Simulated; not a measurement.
**CuAu: field gradients at two levels of theory**

Cell: a structure deposited in the COD, whose atoms a relaxation with PBE at fixed cell left in place.

```
Cu Au
1.0
     2.80000    0.00000    0.00000
     0.00000    2.80000    0.00000
     0.00000    0.00000    3.67000
Cu Au
1 1
Direct
  0.50000 0.50000 0.50000
  0.00000 0.00000 0.00000
```

Atom numbers follow the list; atoms alike are taken as one site, whose name carries the number of the first.

First run. Level of theory: DFT, PBE, plane waves and PAW, scalar-relativistic, 420 eV cutoff, Γ-centred 12×12×9 k-points, Fermi–Dirac smearing 0.05 eV.

```json
{"site": "Cu", "atom": "1", "V_zz (10²¹ V/m²)": "-0.89", "η": "0.00"}
{"site": "Au", "atom": "2", "V_zz (10²¹ V/m²)": "6.61", "η": "0.00"}
```

Second run. The same atoms and settings, except that the functional is r2SCAN and the cutoff is 500 eV.

Problem. Given the first result, estimate the second.

Solution. 

```csv
site,atom,V_zz,η,change of V_zz
Cu,1,-0.94,0.00,-0.05
Au,2,7.99,0.00,+1.38
```

The largest change of V_zz is on Au, from 6.61 to 7.99. In per cent, |V_zz| changes by +21 on Au (all sites that start above 2).

The run finds no gap above 0.1 eV (a metal, or nearly one), so the gradients can move by 10 % or more with the k-mesh. Spin–orbit coupling is left out, which by the program's warning shifts gradients at and beside heavy atoms such as Au by some per cent, and by up to a factor of two.
For the first run: At this cell the PBE pressure is 7 GPa, so with PBE the cell would grow if it were relaxed.
For the second run: With these PAW files V_zz is typically within 2 to 3 % of all-electron values, but misses above 10 % occur on Au.

Of two timed runs behind this (inputs of 2 atoms), the shorter took 7.1 s of wall time and the longer 17 s, on one thread of Arm Neoverse V2. Launch command: `dft run input.yaml --threads 1 --pin off --max-ram 3072MiB --backend cpu --events-out ev --progress --plain --runs-dir out`. The hosts were shared, and the program was a development build.
